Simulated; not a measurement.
This cell of NbN (rock salt) is off equilibrium:

```yaml
crystal:
  lattice:
    - [0.00000, 2.21059, 2.21059]
    - [2.21059, 0.00000, 2.21059]
    - [2.21059, 2.21059, 0.00000]
  atoms:
    - { symbol: N, position: [0.00000, 0.00000, 0.00000] }
    - { symbol: Nb, position: [0.50000, 0.50000, 0.38740] }
```

Computed with PBE (plane waves to 420 eV, PAW, scalar-relativistic). k mesh 15×15×15 (Γ-centred), Fermi-Dirac smearing 0.05 eV. E stands for the smeared free energy. Compression counts positive. With partly filled bands, energies and forces of such displacements shift with the k mesh and the smearing. NbN is run without spin polarisation. NbN was relaxed with its symmetry unable to fall. The PAW data are the program's earlier set. This is a high-temperature form of NbN.

### Question
What forces act on the atoms (eV/Å, Cartesian)?

### Answer
```csv
atom,Fx,Fy,Fz
N1,-2.258,-2.258,0.000
Nb2,2.258,2.258,0.000
```

### Question
What is the stress tensor (GPa)?

### Answer
```
   25.1     -7.6      0.0
   -7.6     25.1      0.0
    0.0      0.0      2.5
```
The pressure, a third of the trace, is 17.6 GPa.

### Question
In it atom 2 sits (-0.249, -0.249, 0.000) Å away from its relaxed site. What is its energy relative to the relaxed cell?

### Answer
511 meV/cell.

(A displaced cell: forces are minus the slopes of the energy, force constants its curvatures, and phonons follow from these.)
